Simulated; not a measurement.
A plane-wave DFT run (scalar-relativistic PAW potentials unless the input names others): input and command.

```yaml
crystal:
  lattice:
    - [0.0, 3.8514596072, 3.8514596072]
    - [3.8514596072, 0.0, 3.8514596072]
    - [3.8514596072, 3.8514596072, 0.0]
  atoms:
    - { symbol: Na, position: [0.625, 0.625, 0.625] }
    - { symbol: Na, position: [0.125, 0.625, 0.625] }
    - { symbol: Na, position: [0.625, 0.625, 0.125] }
    - { symbol: Na, position: [0.625, 0.125, 0.625] }
    - { symbol: Pt, position: [0.0, 0.0, 0.0] }
    - { symbol: Pt, position: [0.25, 0.25, 0.25] }
basis:
  ecutwfc: 420
kpoints:
  mp_grid: { grid: [8, 8, 8] }
hamiltonian:
  xc: b3-lyp
scf:
  occupations: { method: gaussian, width: 0.1 }
  max_iter: 60
output:
  forces: true
  eigenvalues: true
  stress: true
relax:
  adjacent_minimum: "off"
  f_tol: 0.01
  max_steps: 80
  cell: { stress_tol: 0.05 }
```

```bash
dft run input.yaml --threads 1 --pin off --max-ram 2560MiB --backend cpu --events-out ev --progress --plain --runs-dir out
```

Question: What is wrong with this input?

Answer: The program refuses it, because of an unknown functional (hamiltonian.xc: "pbe" → "b3-lyp"; the functional meant is spelt b3lyp). With the sound run's settings it is accepted.

Abridged log:
```
Error: YAML parse error: error: line 18 column 7: hamiltonian.xc: unknown variant `b3-lyp`, expected one of `lda`, `lda-pw`, `pw92`, `pbe`, `pbesol`, `rpbe`, `revpbe`, `blyp`, `pbe0`, `revpbe0`, `b3lyp`, `b3lyp5`, `hse06`, `wpbeh`, `hiss`, `lc_wpbe`, `cam_b3lyp`, `hf`, `r2scan`, `r2scanh`, `r2scan0`, `r2scan50`
  --> <input>:18:7
   |
16 |   mp_grid: { grid: [8, 8, 8] }
17 | hamiltonian:
18 |   xc: b3-lyp
   |       ^ hamiltonian.xc: unknown variant `b3-lyp`, expected one of `lda`, `lda-pw`, `pw92`, `pbe`, `pbesol`, `rpbe`, `revpbe`, `blyp`, `pbe0`, `revpbe0`, `b3lyp`, `b3lyp5`, `hse06`, `wpbeh`, `hiss`, `lc_wpbe`, `cam_b3lyp`, `hf`, `r2scan`, `r2scanh`, `r2scan0`, `r2scan50`
19 | scf:
20 |   occupations: { method: gaussian, width: 0.1 }
   |
```